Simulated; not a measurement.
TaP:
Space group I4₁md (No. 109); a = 3.2913 Å, b = 3.2913 Å, c = 11.2067 Å, α = 90.00°, β = 90.00°, γ = 90.00°

```csv
atom,site,symmetry,x,y,z
Ta,4a,2mm.,0.0000,0.0000,0.9993
P,4a,2mm.,0.0000,0.0000,0.4167
```
(The calculation used a cell of 4 atoms; values per cell refer to that cell.)

Relaxed at zero pressure with plane-wave PAW LDA.

### Question
The volume is lowered by 6 % and shape and atoms relax at that volume. What pressure results, and how do the axes share the change?

### Answer
15.9 GPa; a -1.7 %, b -1.7 %, c -2.8 %; the energy rises by 43 meV/atom.

### Question
Give the new structure.

### Answer

Space group I4₁md (No. 109); a = 3.236 Å, b = 3.236 Å, c = 10.896 Å, α = 90.00°, β = 90.00°, γ = 90.00°

| atom | site | symmetry | x | y | z |
|---|---|---|---|---|---|
| Ta | 4a | 2mm. | 0.0000 | 0.0000 | 0.9989 |
| P | 4a | 2mm. | 0.0000 | 0.0000 | 0.4171 |

The phase is kept; no other phase was compared at this pressure.

Space group I4_1md. The workflow started from a Materials Project entry (that database holds measured and hypothetical structures alike); the Crystallography Open Database copy checked does not list it. COD files the formula under space group No. 141. Whether it is the stable phase at ambient conditions was not checked. The LDA relaxation kept the symmetry of its start; whether a distortion lowers the energy is not shown. No spin polarisation was allowed. Scalar-relativistic: spin–orbit coupling is off unless named, which matters more the heavier the elements.

Potentials: the earlier of the program's two PAW sets. The files were generated under PBE; for other functionals the program regenerates the frozen cores, and for LDA and PBEsol the local potential too.
